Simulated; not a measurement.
K₄Br₂O:
```cif
data_Br4K8O2
_chemical_formula_sum 'K8 Br4 O2'
_space_group_name_H-M_alt 'I4/mmm'
_space_group_IT_number 139
_space_group_name_Hall '-I 4 2'
_cell_length_a 5.14164
_cell_length_b 5.14164
_cell_length_c 16.52430
_cell_angle_alpha 90.000
_cell_angle_beta 90.000
_cell_angle_gamma 90.000
loop_
_atom_site_label
_atom_site_type_symbol
_atom_site_symmetry_multiplicity
_atom_site_Wyckoff_symbol
_atom_site_fract_x
_atom_site_fract_y
_atom_site_fract_z
_atom_site_occupancy
K1 K 4 e 0.00000 0.00000 0.15439 1
K2 K 4 c 0.00000 0.50000 0.00000 1
Br1 Br 4 e 0.00000 0.00000 0.35594 1
O1 O 2 a 0.00000 0.00000 0.00000 1
```
(The calculation used a cell of 7 atoms; values per cell refer to that cell.)

Relaxed at zero pressure with plane-wave PAW r²SCAN.

Question: The volume is lowered by 6 % and shape and atoms relax at that volume. What pressure results, and how do the axes share the change?

Answer: 1.3 GPa; a -2.1 %, b -2.1 %, c -2.0 %; the energy rises by 7 meV/atom.

Question: The gap sampled on the k-mesh is 1.41 eV before. And after?

Answer: 1.43 eV.

Question: Give the new structure.

Answer: 
Space group I4/mmm (No. 139); a = 5.0344 Å, b = 5.0344 Å, c = 16.2019 Å, α = 90.00°, β = 90.00°, γ = 90.00°

```json
[
 {"atom": "K", "site": "4e", "symmetry": "4mm", "x": "0.0000", "y": "0.0000", "z": "0.1560"},
 {"atom": "K", "site": "4c", "symmetry": "mmm.", "x": "0.0000", "y": "0.5000", "z": "0.0000"},
 {"atom": "Br", "site": "4e", "symmetry": "4mm", "x": "0.0000", "y": "0.0000", "z": "0.3556"},
 {"atom": "O", "site": "2a", "symmetry": "4/mmm", "x": "0.0000", "y": "0.0000", "z": "0.0000"}
]
```

The phase is kept; no other phase was compared at this pressure.

The first step of the workflow began from a Materials Project structure, measured or hypothetical; the Crystallography Open Database files this formula in space group No. 139, but the cells were not matched. Its standing as an ambient phase is unchecked. The r²SCAN relaxation kept the symmetry of its start; whether a distortion lowers the energy is not shown. Spin–orbit coupling is left out wherever it is not named.

Potentials: the later of the program's two PAW sets.
